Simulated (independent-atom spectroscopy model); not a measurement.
# Photoelectron survey of SrBe₁₃

Material: SrBe₁₃, density 2.405 g/cm³ (from a DFT-relaxed cell). Simulated survey. Each area is atoms × Dirac-Hartree-Slater cross section × dipole angular factor (unpolarised light) × TPP-2M mean free path, with flat transmission and tabulated elemental binding energies, so there are no chemical shifts. The TPP-2M gap parameter is set to 0, which shortens the paths if the solid is an insulator. Listed are full shells bound by more than 14 eV, with kinetic energy above 150 eV and area above 1 % of the strongest (a doublet is listed only if both partners pass the cuts on binding and kinetic energy, and then whole if its stronger partner passes 1 %); Auger lines and the 2s levels of N, O and F are left out, and shallow levels are bands in real solids.

Input settings:

```yaml
task: "xps"
elements: ["Sr", "Be"]
counts: [1, 13]
density: 2.405   # g/cm^3
photon_energy: 1486.7   # eV
source_analyser_angle: 54.7   # deg
valence_electrons: 28
tpp_gap_parameter: 0.0   # eV
```

Conditions: photon energy 1486.7 eV, 54.7° between source and analyser.

Peaks as binding energy (eV) (assignment, relative intensity): 20.1 (Sr 4p3/2, 13.4), 21.6 (Sr 4p1/2, 7.0), 38.9 (Sr 4s, 7.6), 111.5 (Be 1s, 63.2), 134.2 (Sr 3d5/2, 73.5), 136.0 (Sr 3d3/2, 50.5), 270.0 (Sr 3p3/2, 100.0), 280.3 (Sr 3p1/2, 51.2), 358.7 (Sr 3s, 40.7).

Question: How do the shares of the listed intensity compare with the atomic fractions?

Answer: Sr: 84.5 % of the intensity, 7.1 % of the atoms; Be: 15.5 % of the intensity, 92.9 % of the atoms. Subshell cross sections and mean free paths differ from peak to peak.
